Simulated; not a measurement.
This cell of ZrS2 (CdI2 type) is off equilibrium:

```
CELL_PARAMETERS angstrom
      3.63510     0.00000     0.00000
     -1.81755     3.14809     0.00000
      0.00000     0.00000     5.71982
ATOMIC_POSITIONS crystal
  Zr 0.14030 0.00000 0.00000
  S  0.33333 0.66667 0.25534
  S  0.66667 0.33333 0.74466
```

Method: PBE-D3(BJ) (plane waves to 420 eV, PAW, scalar-relativistic). k mesh 8×8×5 (Γ-centred), Fermi-Dirac smearing 0.05 eV. E stands for the smeared free energy. Compression counts positive. The PAW data are the program's earlier set. ZrS2 is run without spin polarisation. ZrS2 was relaxed with its symmetry unable to fall.

Question: Predict the force on every atom, in eV/Å.

Answer: 
```csv
atom,Fx,Fy,Fz
Zr1,-4.565,0.000,0.000
S2,2.283,-1.435,1.770
S3,2.283,1.435,-1.770
```

Question: Give the stress tensor in GPa and the pressure.

Answer: 
```
    9.6      0.0      0.0
    0.0      5.7    -10.4
    0.0    -10.4     13.0
```
The pressure, a third of the trace, is 9.4 GPa.

Question: In it atom 1 sits (0.510, 0.000, 0.000) Å away from its relaxed site. What is its energy relative to the relaxed cell?

Answer: 866 meV/cell.

(A displaced cell: forces are minus the slopes of the energy, force constants its curvatures, and phonons follow from these.)
